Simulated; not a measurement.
# Two-dimensional NbAs4Ge2, first-principles data

NbAs4Ge2:
```xyz
7
Lattice="3.7639 0.0000 0.0000 -1.8819 3.2596 0.0000 0.0000 0.0000 47.0000" Properties=species:S:1:pos:R:3 pbc="T T F"
As     0.0000     2.1731    18.4057
Ge     1.8819     1.0865    19.5495
As     1.8819     1.0865    21.9978
Nb     0.0000     0.0000    23.5000
As     1.8819     1.0865    25.0022
Ge     1.8819     1.0865    27.4505
As     0.0000     2.1731    28.5943
```
The layer is periodic in x and y and isolated along z.

Method: plane-wave PAW PBE. Lattice and atoms are relaxed at this level; other levels are named.

Structure:

```json
{
  "In-plane lattice": "a = 3.764 Å",
  "distance_between_the_outermost_nuclei": "10.19 Å"
}
```

Electronic structure:

```json
{
 "electronic_character": "metallic",
 "work_function": "4.96 eV",
 "Gap with spin–orbit coupling": "none"
}
```

Space group P-6m2 (MA2Z4 (prismatic core, outer Z over the empty site)-type). The layer was typed in or built on a layer type; whether it exists free-standing was not checked. Symmetry was held in the PBE relaxation; whether a distortion lowers the energy is not shown. The workflow began spin-polarised and lost its moments. The result is non-magnetic. The cell computed holds only one Nb atom, so no antiferromagnetic order was within reach. Scalar-relativistic: spin–orbit coupling is off unless named, which matters more the heavier the elements.

Potentials: the later of the program's two PAW sets.
